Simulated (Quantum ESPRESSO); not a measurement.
Electric field gradients in MgCl₂ (changed cell)

```xyz
3
Lattice="3.6626 0.0000 0.0000 -1.8313 3.1719 0.0000 0.0000 0.0000 5.8976" Properties=species:S:1:pos:R:3 pbc="T T T"
Mg     0.0000     0.0000     0.0000
Cl     0.0000     2.1146     1.3668
Cl     1.8313     1.0573     4.5308
```
The cell was made here from a computed Materials Project entry: strained by -1 % along the unique axis and by +0.5 % across it, atoms relaxed (PBE without dispersion, pw.x of a modified build of Quantum ESPRESSO, symmetry kept). The parent is MgCl2 in P-3m1; whether this form has been observed was not checked. Stability against distortions was not tested. The layers lie 3.2 Å apart; this gap hangs on dispersion, and neither it nor the stacking was checked against the measured crystal.

Computed: field gradients by a PBE PAW density (pw.x of Quantum ESPRESSO, JTH datasets) with the all-electron reconstruction of Petrilli and co-workers, 25 Ha, k-mesh 7×7×4 through Γ.

```json
[
 {"site": "Mg (atom 1)", "site symmetry": "-3m", "Vzz (a.u.)": "0.039", "η_Q": "0.00", "∣C_Q∣ (MHz)": "1.82 (²⁵Mg)"},
 {"site": "Cl (atoms 2, 3)", "site symmetry": "3m", "Vzz (a.u.)": "-0.252", "η_Q": "0.00", "∣C_Q∣ (MHz)": "4.84 (³⁵Cl)"}
]
```

Quadrupole moments taken as inputs (sizes, barn, from the tables of PySCF and pymatgen): ²⁵Mg 0.199, ³⁵Cl 0.0817.

Principal values are ordered |Vxx| ≤ |Vyy| ≤ |Vzz|, η = (Vxx − Vyy)/Vzz, and C_Q = eQVzz/h is given by its size. Cores are frozen. Against all-electron runs on small test molecules, this scheme's |Vzz| missed by −3 to −9 % on Cl. Mg had no test against all-electron runs.
